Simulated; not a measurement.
BeSe (CsCl type), relaxed with PBEsol (plane waves, PAW): a = b = c = 3.0663 Å, α = β = γ = 90.00°.

| Item | Value |
|---|---|
| ΔH_f (eV/atom) | 0.46 |

### Question
The same phase is relaxed and computed with PBE in the same code. What are the cell and these values now?

### Answer
a = b = c = 3.1028 Å, α = β = γ = 90.00°.

- ΔH_f (eV/atom): 0.55

Constructed cells (a structure type filled with these elements, in neither database checked): BeSe, CsCl type. Unstable at this level: BeSe, CsCl type with PBEsol. All cells were relaxed under the symmetry of their starts (and spin orders); stability against distortions was not tested throughout. Spin–orbit coupling is left out wherever it is not named.

Potentials: the earlier of the program's two PAW sets. The files were generated under PBE; for other functionals the program regenerates the frozen cores, and for LDA and PBEsol the local potential too.

The program is a plane-wave DFT code.

Formation energies count from the lowest solids of the elements computed at the same level, not from gases.
